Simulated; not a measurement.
Here is the system:

Co:
```xyz
2
Lattice="2.4952 0.0000 0.0000 -1.2476 2.1609 0.0000 0.0000 0.0000 4.0293" Properties=species:S:1:pos:R:3 pbc="T T T"
Co     1.2476     0.7203     1.0073
Co     0.0000     1.4406     3.0220
```
The run is spin-polarised.

This is the PBE-relaxed structure.

Q: All from DFT-PBE with PAW potentials, unless another level is named. Estimate the magnetic order.

A: ferromagnetic.

Space group P6_3/mmc (hcp (Mg type)). The PBE relaxation kept the symmetry of its start. The final state is ferromagnetic, chosen from 5 collinear starts compared on coarse meshes (ties went to the first, and starts can fall back to one state), not a proven ground state. Textbook magnetic order: ferromagnetic.

Potentials: the earlier of the program's two PAW sets.
